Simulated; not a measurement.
W₂CO₂:
```
CELL_PARAMETERS angstrom
      2.87980     0.00000     0.00000
     -1.43990     2.49398     0.00000
      0.00000     0.00000    37.00000
ATOMIC_POSITIONS crystal
  O  0.00000 0.00000 0.42901
  W  0.66667 0.33333 0.46223
  C  0.00000 0.00000 0.50000
  W  0.33333 0.66667 0.53777
  O  0.00000 0.00000 0.57099
```
The layer is periodic in x and y and isolated along z.

Relaxed with PBE.

**Question.** All from DFT-PBE with PAW potentials, unless another level is named. Give the highest zone-centre frequency.

**Answer.** 780 cm⁻¹.

**Question.** Give the dynamical stability at Γ.

**Answer.** no clearly imaginary mode.

Space group P-3m1 (M2XT2 MXene (hcp sites)-type). The layer was typed in or built on a layer type; whether it exists free-standing was not checked. The cell was relaxed with PBE under the symmetry of its start. No spin polarisation was allowed. No Hubbard U is applied. As this level gives no gap, phonon frequencies hold no LO–TO term and depend on the k-mesh and smearing (Fermi–Dirac, 0.1 eV here). Spin–orbit coupling is left out wherever it is not named.

Potentials: the later of the program's two PAW sets.
